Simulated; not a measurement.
CsGdS2:
```cif
data_Cs3Gd3S6
_chemical_formula_sum 'Cs3 Gd3 S6'
_space_group_name_H-M_alt 'R-3m :H'
_space_group_IT_number 166
_space_group_name_Hall '-R 3 2"'
_cell_length_a 4.13422
_cell_length_b 4.13422
_cell_length_c 24.20310
_cell_angle_alpha 90.000
_cell_angle_beta 90.000
_cell_angle_gamma 120.000
loop_
_atom_site_label
_atom_site_type_symbol
_atom_site_symmetry_multiplicity
_atom_site_Wyckoff_symbol
_atom_site_fract_x
_atom_site_fract_y
_atom_site_fract_z
_atom_site_occupancy
Cs1 Cs 3 a 0.00000 0.00000 0.00000 1
Gd1 Gd 3 b 0.00000 0.00000 0.50000 1
S1 S 6 c 0.00000 0.00000 0.22763 1
```
(The calculation used a cell of 4 atoms; values per cell refer to that cell.)
The run is spin-polarised, in the one order tried: ferromagnetic.

Relaxed at zero pressure with the unnamed program at the r²SCAN level (PAW).

Question: The volume is lowered by 6 % and shape and atoms relax at that volume. What pressure results, and how do the axes share the change?

Answer: 3.1 GPa; a -2.1 %, b -2.1 %, c -1.9 %; the energy rises by 16 meV/atom.

Question: The gap sampled on the k-mesh is 2.25 eV before. And after?

Answer: 2.11 eV.

Question: Give the new structure.

Answer: 
Space group R-3m, hexagonal axes (No. 166); a = b = 4.0462 Å, c = 23.7518 Å, α = β = 90.00°, γ = 120.00°

```json
[
 {"atom": "Cs", "site": "3a", "symmetry": "-3m", "x": "0.0000", "y": "0.0000", "z": "0.0000"},
 {"atom": "Gd", "site": "3b", "symmetry": "-3m", "x": "0.0000", "y": "0.0000", "z": "0.5000"},
 {"atom": "S", "site": "6c", "symmetry": "3m", "x": "0.0000", "y": "0.0000", "z": "0.2290"}
]
```

The phase is kept; no other phase was compared at this pressure.

The workflow started from an entry of the Crystallography Open Database (COD, 293 K), which files this formula under 2 space groups. Its standing as an ambient phase is unchecked. The cell was relaxed with r²SCAN under the symmetry of its start; whether a distortion lowers the energy is not shown. The final state is ferromagnetic, the only order run, not a proven ground state. The cell computed holds one magnetic atom, so no antiferromagnetic order was within reach. Caveat: open 4f shells can settle in a state that is not the lowest. Other orbital occupations within this spin state were not tried. No Hubbard U is applied. Scalar-relativistic: spin–orbit coupling is off unless named, which matters more the heavier the elements.

Potentials: the later of the program's two PAW sets.
